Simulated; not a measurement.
**Polymorphs and borrowed structures of CaZrN₂**

CaZrN₂ was placed in 12 structures, borrowed from other compounds or built from prototypes, and relaxed with PBEsol and then r2SCAN+rVV10 in a PAW code, symmetry kept. Energies are static, from a final single point; gaps are the least over its mesh and special points. No spin polarisation and no zero-point or thermal terms; whether a cell exists isn't addressed.

```
                   start   ends in  volume (Å³/atom)  energy, r2SCAN+rVV10 (meV/atom)  gap, r2SCAN+rVV10 (eV)     shaken (PBEsol)
ordering on wurtzite (d)      P3m1             16.64                              294                    2.29  returns (16 atoms)
ordering on rocksalt (c)  I4_1/amd             13.06                               89                    0.36         falls 9 meV
    ordering on wurtzite      Pmmn             15.72                              147                    1.58  returns (16 atoms)
ordering on wurtzite (c)     P-3m1             15.52                              263                    1.21  returns (16 atoms)
ordering on wurtzite (b)    Pmc2_1             15.53                              155                    1.71  returns (16 atoms)
ordering on rocksalt (b)      Pmmn             13.17                               38                    0.97  returns (16 atoms)
ordering on rocksalt (d)      R-3m             13.60                              186                    0.16  returns (16 atoms)
    KCrO2 type (No. 194)  P6_3/mmc             13.19                               32                    0.98   returns (8 atoms)
ordering on rocksalt (e)    P4/mmm             12.87                              260                   metal        falls 58 meV
   MgZrN2 type (No. 141)  I4_1/amd             13.06                               89                    0.36         falls 9 meV
   GaCuS2 type (No. 122)     I-42d             16.12                              250                    2.88       falls 172 meV
    ordering on rocksalt      R-3m             13.18                                0                    0.80  returns (16 atoms)
```
Energies count from the lowest cell; the last column tells what a randomly displaced small cell does when relaxed without symmetry, which tests only the distortions that fit it.

Of the symmetric cells the lowest is the one started from ordering on rocksalt, which ends in R-3m (No. 166), 32 meV an atom below the next (KCrO2 type (No. 194)). Other structures, not tried here, could lie lower.

The start from ordering on rocksalt (c) relaxes into the same structure as MgZrN2 type (No. 141). The falls are PBEsol's, in meV an atom on the shaken cell's own mesh; a cell that falls isn't a minimum, and its place in the table may change once it distorts.

The cells in order of energy (the first three):
- ordering on rocksalt: R-3m, 13.18 Å³ an atom. Around Ca lie 6 N at 2.48 Å; around Zr lie 6 N at 2.25 Å; around N lie 3 Zr at 2.25 Å and 3 Ca at 2.48 Å.
- KCrO2 type (No. 194): P6_3/mmc, 13.19 Å³ an atom. Ca has 6 N at 2.49 Å; Zr has 6 N at 2.25 Å; N has 3 Zr at 2.25 Å and 3 Ca at 2.49 Å.
- ordering on rocksalt (b): Pmmn, 13.17 Å³ an atom. Ca has 6 N at 2.36–2.55 Å; N has 2 Zr at 2.18 Å and 4 Ca at 2.36–2.55 Å; Zr has 6 N at 2.18–2.34 Å; N has 4 Zr at 2.28–2.34 Å and 2 Ca at 2.49 Å.

The lowest symmetric cell:
```xyz
4
Lattice="1.6515 0.9535 5.5817 -1.6515 0.9535 5.5817 0.0000 -1.9070 5.5817" Properties=species:S:1:pos:R:3 pbc="T T T"
Ca    1.6515    0.9535    5.5817
Zr    0.0000    0.0000    8.3726
N     0.0000    0.0000    3.9926
N     0.0000    0.0000   12.7526
```

Wall times: r2SCAN+rVV10 single point (12 runs, 4 to 8 atoms), 5.8 to 35 s each on 2 to 4 threads; PBEsol relaxation (24 runs, 4 to 16 atoms), 5.3 s to 4.9 min each on 2 to 4 threads, plus one NVIDIA H100 GPU for 9 of the runs; r2SCAN+rVV10 relaxation (12 runs, 4 to 8 atoms), 21 s to 2.9 min each on 2 to 4 threads. They ran on 2 to 4 threads of various AMD EPYC, Arm Neoverse and Intel Xeon processors, plus one NVIDIA H100 GPU for 9 of the runs. This isn't a like-for-like benchmark. The hosts were shared with other jobs. The program was a development build.
